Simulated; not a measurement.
The end point of a relaxation of SiRu. Space group Pm-3m (No. 221), CsCl type. All values below come from PBEsol (plane waves to 420 eV, PAW, scalar-relativistic).

```xyz
2
Lattice="2.9100 0.0000 0.0000 0.0000 2.9100 0.0000 0.0000 0.0000 2.9100" Properties=species:S:1:pos:R:3 pbc="T T T"
Ru     1.4550     1.4550     1.4550
Si     0.0000     0.0000     0.0000
```

- Volume per atom = 12.32 Å³
- Density = 8.70 g/cm³
- Band gap = no gap (metallic)
- Density of states at the Fermi level = about 0.19 states/eV/atom (0.05 eV Fermi–Dirac broadening, 16×16×16 k-mesh)
- Shortest distances = Ru–Si 2.52 Å; Ru–Ru 2.91 Å; Si–Si 2.91 Å
- k-mesh = 16×16×16

Band energies at high-symmetry points (eV from the Fermi level; labels of this space group; no spin-orbit coupling), from −5 eV up to 2.2 eV:

```
point                            energies
-----  ----------------------------------
Γ                       -1.02 -1.02 -1.02
X            -4.35 -3.49 -3.49 -0.68 1.07
M      -4.74 -4.40 -4.40 -2.63 -2.63 0.57
R                         -3.29 0.68 0.68
```

No spin polarisation in the result.

The run could not lose the symmetry of its start.

The first start was generated by placing the elements on the sites of a structure type. Materials Project lists a structure of SiRu in the same space group, Pm-3m (No. 221); the sites were not compared with it, nor with measured phases.
